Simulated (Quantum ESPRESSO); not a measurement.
```yaml
crystal:
  lattice:
    - [5.06907, 0.00000, 0.00000]
    - [-2.53453, 4.38994, 0.00000]
    - [0.00000, 0.00000, 8.55849]
  atoms:
    - { symbol: Si, position: [0.66667, 0.33333, 0.94180] }
    - { symbol: Si, position: [0.33333, 0.66667, 0.44180] }
    - { symbol: Si, position: [0.66667, 0.33333, 0.55820] }
    - { symbol: Si, position: [0.33333, 0.66667, 0.05820] }
    - { symbol: O, position: [0.00000, 0.42126, 0.00000] }
    - { symbol: O, position: [0.57874, 0.00000, 0.50000] }
    - { symbol: O, position: [0.57874, 0.57874, 0.00000] }
    - { symbol: O, position: [0.00000, 0.57874, 0.50000] }
    - { symbol: O, position: [0.42126, 0.00000, 0.00000] }
    - { symbol: O, position: [0.42126, 0.42126, 0.50000] }
    - { symbol: O, position: [0.66667, 0.33333, 0.75000] }
    - { symbol: O, position: [0.33333, 0.66667, 0.25000] }
```
The cell was made here from a computed Materials Project entry: Si1 and its equivalents moved by 0.04 Å along (0.00, 0.00, 1.00), space group kept. The parent is SiO2 in P6₃22; whether this form has been observed was not checked. Stability against distortions was not tested.

A lattice sum over point charges, one formal value an element (Si +4, O -2), with no Sternheimer factor, costs far less than a self-consistent run. Taken along the main axis of each site's self-consistent tensor, it gives:

```csv
site,"V along that axis, point charges (a.u.)"
"Si (atoms 1, 2, 3, 4)",0.016
"O1 (atoms 5, 6, 7, 8, 9, 10)",0.456
"O2 (atoms 11, 12)",0.454
```

Problem. How do the values of PBE PAW (JTH datasets; density from pw.x of a modified build of Quantum ESPRESSO, gradients reconstructed from it by a script) compare?

Solution. 
```tsv
site	Vzz, PAW (a.u.)	PAW over point charges
Si	0.139	8.8
O1	0.931	2.0
O2	1.109	2.4
```
  Cores are frozen. Against all-electron runs on small test molecules, this scheme's |Vzz| missed by −6 % on Si, −2 to +6 % on O.
